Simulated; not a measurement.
## ZrC with vanadium replacing Zr: field gradients at two levels of theory

Cell: a supercell of ZrC (rock salt type, Fm-3m) built from a COD entry, with the ions relaxed around the defect (PBE).

Space group Fm-3m (No. 225); a = 14.1900 Å.

| site | Wyckoff | site symmetry | x | y | z |
| --- | --- | --- | --- | --- | --- |
| V | 4b | m-3m | 0.5000 | 0.0000 | 0.0000 |
| Zr2 | 48i | m.m2 | 0.6657 | 0.1657 | 0.0000 |
| Zr5 | 32f | .3m | 0.8334 | 0.1666 | 0.1666 |
| Zr15 | 24e | 4m.m | 0.0000 | 0.5000 | 0.3330 |
| C28 | 32f | .3m | 0.3339 | 0.8339 | 0.8339 |
| C29 | 24e | 4m.m | 0.5000 | 0.0000 | 0.8396 |
| C33 | 48h | m.m2 | 0.8334 | 0.1666 | 0.0000 |
| C54 | 4a | m-3m | 0.0000 | 0.5000 | 0.5000 |

One atom of each set is listed; the run and its k-mesh use a cell of 54 atoms with edges of 10.03, 10.03, 10.03 Å.

First run. All values are calculated (DFT, PBE, plane waves and PAW, scalar-relativistic, 420 eV cutoff, Γ-centred 3×3×3 k-points, Fermi–Dirac smearing 0.01 eV, cell charge +1), not measured.

```csv
site,V_zz (10²¹ V/m²),η
V,0.00,–
Zr2,1.51,0.77
Zr5,0.039,0.00
Zr15,3.06,0.00
C28,-0.020,0.00
C29,0.73,0.00
C33,0.11,0.58
```

Second run. The same atoms and settings, except that the functional is r2SCAN and the cutoff is 500 eV.

Task: Given the first result, estimate the second.

Result: 

```tsv
site	V_zz	η	change of V_zz
V	0.00	–	0.00
Zr2	1.40	0.92	-0.11
Zr5	0.057	0.00	+0.02
Zr15	3.28	0.00	+0.22
C28	-0.033	0.00	-0.01
C29	0.82	0.00	+0.09
C33	0.13	0.59	+0.02
```

The largest change of V_zz is on Zr15, from 3.06 to 3.28. In per cent, |V_zz| changes by +7 on Zr (all sites that start above 2). Other sites without a gradient aren't listed.

The run isn't spin-polarised, and a state with spin may lie lower. The defect repeats with the cell of 54 atoms, so it feels its images: sites between two images don't show the values beside a lone defect, and zeros or small values of η there can come from the images' arrangement. The relaxation keeps the site symmetry m-3m of the start, so the impurity can't leave its site; a distortion that would localise the partly filled state isn't explored. A uniform background compensates the cell's charge. The defect cell has no gap above 0.1 eV on its mesh, so the values can hang on the smearing and the k-mesh. Without spin–orbit coupling (the program notes it for Zr) the gradients can shift by some per cent, and by up to a factor of two, as the program warns.

Run times: of two timed runs behind this (inputs of 54 atoms), the shorter took 68 s of wall time and the longer 89 s, on 4 threads of Arm Neoverse V1. Launch command: `dft run input.yaml --threads 4 --pin off --max-ram 8192MiB --backend cpu --events-out ev --progress --plain --runs-dir out`. The hosts were shared, so the times are rough. The program was a development build.
